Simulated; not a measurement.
LiIn:
```
LiIn
1.0
    0.00000     3.45132     3.45132
    3.45132     0.00000     3.45132
    3.45132     3.45132     0.00000
Li In
2 2
Cartesian
  3.45132   3.45132   3.45132
  5.17698   5.17698   5.17698
  0.00000   0.00000   0.00000
  1.72566   1.72566   1.72566
```

Relaxed with PBE. Special points in fractions of this cell's reciprocal vectors: Γ (0.000, 0.000, 0.000); X (0.500, 0.000, 0.500); U (0.625, 0.250, 0.625); K (0.375, 0.375, 0.750); L (0.500, 0.500, 0.500); W (0.500, 0.250, 0.750).

Problem. List the band energies nearest the Fermi level at these points for PBE (plane waves, PAW).

Solution. In eV from the Fermi level; about four levels below and three above (degenerate sets whole), none deeper than 8.9 eV; points with the same levels are listed once.

```csv
k,below,above
Γ,–,0.32 0.67 0.67 0.67
X,-2.65 -2.65 -0.10 -0.10,6.46 6.46 6.64 6.64
U,-6.51 -5.75 -3.50 -2.22,0.04 2.06 4.65
L,-5.43 -0.72 -0.72 -0.13,0.98 0.98 3.53
W,-6.09 -6.09 -3.20 -3.20,1.87 1.87 3.16 3.16
```

Space group Fd-3m. The workflow started from a Materials Project entry (that database holds measured and hypothetical structures alike); the Crystallography Open Database files this formula in space group No. 227, but the cells were not matched. Whether it is the stable phase at ambient conditions was not checked. The cell was relaxed with PBE under the symmetry of its start; of distortions, only those at the zone centre were tested. Spin–orbit coupling is left out wherever it is not named.

Potentials: the later of the program's two PAW sets.
